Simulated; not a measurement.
Input file:

```yaml
crystal:
  lattice:
    - [3.934, 0.0, 0.0]
    - [0.0, 3.934, 0.0]
    - [0.0, 0.0, 3.934]
  atoms:
    - { symbol: Nb, position: [0.0, 0.0, 0.0] }
    - { symbol: Zn, position: [0.0, 0.5, 0.5] }
    - { symbol: Zn, position: [0.5, 0.0, 0.5] }
    - { symbol: Zn, position: [0.5, 0.5, 0.0] }
basis:
  ecutwfc: 500
kpoints:
  mp_grid: { grid: [10, 10, 10] }
hamiltonian:
  xc: r2scan
scf:
  occupations: { method: gaussian, width: 0.1 }
output:
  forces: true
  stress: true
  eigenvalues: true
  populations: true
  write_density: true
  write_potential: true
  elf: true
  volumetric_format: npy
```

Run as
```bash
dft run input.yaml --threads 1 --pin off --max-ram 2560MiB --backend cpu --events-out ev --progress --plain --runs-dir out
```

Theory: DFT r2SCAN, scalar-relativistic, plane waves, PAW.

Part of what the program printed, abridged:

```
Pseudopotentials: kind: paw
Pseudopotential: Nb, paw, valence charge 13, recommended cutoff 500 eV (meta_gga)
Pseudopotential: Zn, paw, valence charge 12, recommended cutoff 500 eV (meta_gga)
Functional definition: r2SCAN
Crystal: 4 atoms, lattice volume = 60.884 Å³
Basis set: ecut = 500 eV, 1551 PW (Γ), exchange–correlation on 120×120×120 points (64 copies of the dense FFT grid, shifted against one another)
Bands: 30, of which v1, the nominal top of the filled ones, is band 25 counted from 1 (24 counted from 0)
Symmetry: 48 space group operations
Space group: Pm-3m (ITA 221), of the structure as read, at distance tolerance 3.9e-5 Å
k-points: 56 of 1000
Initial density: superposition of atomic densities (neutral atoms: chi_scale 0, normalization atom), corrected by the library's trained network
Initial wavefunctions: pseudopotential atomic-orbital guess
Functional: x = r2scan, c = r2scan; τ floored in thin density (d = 2e-4 eV/Å³)
SCF iter   1: F=—  HF=-14541.514906 eV  |F-HF|=—  |Δ(HF+E_count)|=         —  Δρ=2.24e-2  dr2=3.62e-1  dr2_τ=2.10e-2  ethr=1.77e-3  ⟨swp⟩=5.9  Hψ=6771  notcnv=0
SCF iter   2: F=—  HF=-14541.450184 eV  |F-HF|=—  |Δ(HF+E_count)|=   6.47e-2  Δρ=3.84e-3  dr2=3.81e-3  dr2_τ=9.81e-3  ethr=7.38e-4  ⟨swp⟩=2.3  Hψ=3533  notcnv=0  defer=56
SCF iter   3: F=—  HF=-14541.442907 eV  |F-HF|=—  |Δ(HF+E_count)|=   7.28e-3  Δρ=3.57e-3  dr2=4.73e-3  dr2_τ=2.27e-4  ethr=7.77e-6  ⟨swp⟩=2.4  Hψ=3340  notcnv=0  defer=56
SCF iter   4: F=—  HF=-14541.442272 eV  |F-HF|=—  |Δ(HF+E_count)|=   6.35e-4  Δρ=1.09e-3  dr2=4.73e-4  dr2_τ=2.99e-5  ethr=7.77e-6  ⟨swp⟩=2.5  Hψ=2813  notcnv=0  defer=56
SCF iter   5: F=—  HF=-14541.442339 eV  |F-HF|=—  |Δ(HF+E_count)|=   6.69e-5  Δρ=3.13e-4  dr2=3.74e-5  dr2_τ=2.76e-6  ethr=9.66e-7  ⟨swp⟩=2.0  Hψ=2785  notcnv=0  defer=56
SCF iter   6: F=—  HF=-14541.442391 eV  |F-HF|=—  |Δ(HF+E_count)|=   5.23e-5  Δρ=7.83e-5  dr2=3.96e-6  dr2_τ=8.91e-8  ethr=7.62e-8  ⟨swp⟩=2.0  Hψ=2897  notcnv=0  defer=56
SCF iter   7: F=—  HF=-14541.442393 eV  |F-HF|=—  |Δ(HF+E_count)|=   1.80e-6  Δρ=1.38e-5  dr2=1.35e-7  dr2_τ=3.02e-9  ethr=8.07e-9  ⟨swp⟩=2.0  Hψ=2903  notcnv=0  defer=56
SCF iter   8: F=-14541.442393 eV  HF=-14541.442393 eV  |F-HF|=4.43e-9  |Δ(HF+E_count)|=   7.14e-8  Δρ=3.77e-6  dr2=1.39e-8  dr2_τ=1.18e-10  ethr=2.04e-10  ⟨swp⟩=12.0  Hψ=11888  notcnv=0
SCF 1 converged in 8 iterations: F = -14541.442393 eV  dr2 = 1.39e-8
SCF converged after 8 iterations
Free energy (F): -14541.442393 eV
Harris-Foulkes:  -14541.442393 eV  (|F-HF|=4.43e-9)
Internal energy: -14541.437752 eV  (E = F + TS)
E sigma→0 (E₀):  -14541.440072 eV
Entropy (-TS):   -0.004641 eV (-1.160 meV/atom)
Fermi energy:    13.033158 eV
--- Per-component energies (eV) ---
  E_band       = 91.104597
  E_kinetic    = 784.141912
  E_local      = -5185.647832  (includes V_loc(G=0)·N_el)
  E_nonlocal   = 1956.403628
  E_hartree    = 2112.658025
  E_xc         = -544.568149
  E_vxc        = -402.500255  (∫ρ·V_xc dr)
  E_paw        = -8623.892185  (= ΣΔE_a)
  E_vpaw       = -1311.150406  (= ΣTr[D̂ρ^β])
  E_aug_tail   = -0.000142  (compensation charges beyond the density's cutoff)
  E_vtau       = 24.543554  (kinetic-family band-sum trace: ∫τ·v_τ [+ j·A + Jᵃ·Aᵃ] dr)
  E_ewald      = -5039.792722
  E_core_change = -0.740287  (= ΣΔE_core)
  E_smearing   = -0.004641  (= −TS)
--- Forces (eV/Å), atoms counted from 1 ---
  atom   1  Nb     0.00000000     0.00000000     0.00000000
  atom   2  Zn     0.00000000     0.00000000     0.00000000
  atom   3  Zn     0.00000000     0.00000000     0.00000000
  atom   4  Zn     0.00000000     0.00000000     0.00000000
--- Stress (GPa, compression-positive) ---
       -3.203302       0.000000       0.000000
        0.000000      -3.203302       0.000000
        0.000000       0.000000      -3.203302
  P = ⅓ Tr σ = -3.2033 GPa (-32.033 kbar)
--- Band table (eV; the first three rows and the last of 56) ---
  k-point 0: bands = ["-43.4147", "-18.7628", "-18.7628", "-18.7628", "3.4457", "5.2635", "5.3192", "5.3192", "5.3504", "5.3504", "5.3504", "6.0767", "6.0767", "6.0767", "6.3538", "6.3538", "6.5796", "6.6384", "6.6384", "6.6384", "11.7028", "11.7028", "13.4533", "13.4533", "13.4533", "14.6075", "14.6075", "14.6075", "19.3359", "20.1894"]
  k-point 1: bands = ["-43.4145", "-18.7680", "-18.7625", "-18.7625", "3.5604", "5.2870", "5.3428", "5.3542", "5.3644", "5.3739", "5.3739", "6.0642", "6.0850", "6.0850", "6.3384", "6.3548", "6.5645", "6.5985", "6.5985", "6.6384", "11.2239", "11.7230", "13.1873", "13.1873", "13.5789", "14.6060", "14.9294", "14.9294", "19.4673", "19.5742"]
  k-point 2: bands = ["-43.4139", "-18.7816", "-18.7620", "-18.7620", "3.8963", "5.3528", "5.4040", "5.4062", "5.4435", "5.4435", "5.4520", "6.0289", "6.1058", "6.1058", "6.2967", "6.3562", "6.4888", "6.4888", "6.5207", "6.6385", "10.1409", "11.7806", "12.7301", "12.7301", "13.8814", "14.6020", "15.5783", "15.5783", "18.3975", "19.6574"]
  k-point 55: bands = ["-43.4086", "-18.8016", "-18.8016", "-18.8016", "5.2124", "5.2124", "5.2124", "5.4032", "5.8770", "5.8770", "5.8770", "6.0670", "6.0670", "6.0670", "6.2065", "6.2065", "6.5767", "6.5767", "6.5767", "10.0798", "10.0798", "10.0798", "10.6132", "11.8759", "11.8759", "11.8759", "15.3848", "15.3848", "17.9229", "18.5325"]
--- Löwdin populations: 4 sites ---
  site symbol q [e]
     0     Nb     14.3154
     1     Zn     11.1268
     2     Zn     11.1268
     3     Zn     11.1268
  spilling = 0.026619 (of n_electrons = 49.000000)
```

The calculation finished and met its thresholds.

Time: 15 s on 1 thread of Arm Neoverse V2 (shared host), peak memory 0.5 GiB.